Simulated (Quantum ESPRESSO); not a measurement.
Field gradients of Cs4SeS from a PBE PAW density (pw.x of a modified build of Quantum ESPRESSO, JTH datasets) with the all-electron reconstruction of Petrilli and co-workers. The input of pw.x:

```
&CONTROL
  calculation = 'scf'
  prefix = 'x'
  pseudo_dir = './pseudo'
  outdir = './out'
  tprnfor = .true.
/
&SYSTEM
  ibrav = 0
  nat = 6
  ntyp = 3
  ecutwfc = 40
  ecutrho = 160
  occupations = 'fixed'
  nbnd = 28
/
&ELECTRONS
  conv_thr = 1e-11
/
ATOMIC_SPECIES
Cs 132.905 Cs.GGA_PBE-JTH.UPF
Se 78.971 Se.GGA_PBE-JTH.UPF
S 32.060 S.GGA_PBE-JTH.UPF
CELL_PARAMETERS angstrom
    5.929335223767     0.000000000000     0.000000000000
   -2.964667611884     5.134954931336     0.000000000000
    0.000000000000     0.000000000000     8.022072421000
ATOMIC_POSITIONS crystal
Cs     0.000000000000     0.000000000000     0.503970467100
Cs     0.000000000000     0.000000000000    -0.003970467100
Cs     0.666666666667     0.333333333333     0.250000000000
Cs     0.333333333333     0.666666666667     0.750000000000
Se     0.333333333333     0.666666666667     0.250000000000
S      0.666666666667     0.333333333333     0.750000000000
K_POINTS automatic
5 5 3 0 0 0
```
The cell was made here from a computed Materials Project entry: one of 2 S replaced by Se, cell and atoms relaxed (PBE without dispersion, pw.x of Quantum ESPRESSO, symmetry kept). The parent is Cs2S in P6₃/mmc; whether this form has been observed was not checked. The swapped cell is a model, not a known phase. Stability against distortions was not tested.

Vzz is the sum of three terms, each taken along its main axis: the smooth valence density, the ions (nucleus and frozen core) with the augmentation charges of all other spheres, and the all-electron minus smooth density in the atom's own sphere. The split hangs on the datasets.  Cores are frozen. Against all-electron runs on small test molecules, this scheme's |Vzz| missed by −3 % on S. Cs, Se had no test against all-electron runs. Spin–orbit coupling is left out, a limit on Cs.

```json
[
 {"site": "Cs1 (atoms 1, 2)", "smooth valence density": "-0.013", "ions and other spheres": "0.016", "own sphere": "___", "Vzz (a.u.)": "___"},
 {"site": "Cs2 (atom 3)", "smooth valence density": "0.027", "ions and other spheres": "-0.028", "own sphere": "___", "Vzz (a.u.)": "___"},
 {"site": "Cs3 (atom 4)", "smooth valence density": "0.038", "ions and other spheres": "-0.039", "own sphere": "___", "Vzz (a.u.)": "___"},
 {"site": "Se (atom 5)", "smooth valence density": "0.044", "ions and other spheres": "-0.039", "own sphere": "___", "Vzz (a.u.)": "___"},
 {"site": "S (atom 6)", "smooth valence density": "0.055", "ions and other spheres": "-0.047", "own sphere": "___", "Vzz (a.u.)": "___"}
]
```

Problem. Fill in the missing entries.

Solution. 
- Cs1 (atoms 1, 2), own sphere: 0.751
- Cs1 (atoms 1, 2), Vzz (a.u.): 0.754
- Cs2 (atom 3), own sphere: 0.373
- Cs2 (atom 3), Vzz (a.u.): 0.372
- Cs3 (atom 4), own sphere: 0.287
- Cs3 (atom 4), Vzz (a.u.): 0.287
- Se (atom 5), own sphere: 0.234
- Se (atom 5), Vzz (a.u.): 0.239
- S (atom 6), own sphere: 0.073
- S (atom 6), Vzz (a.u.): 0.081
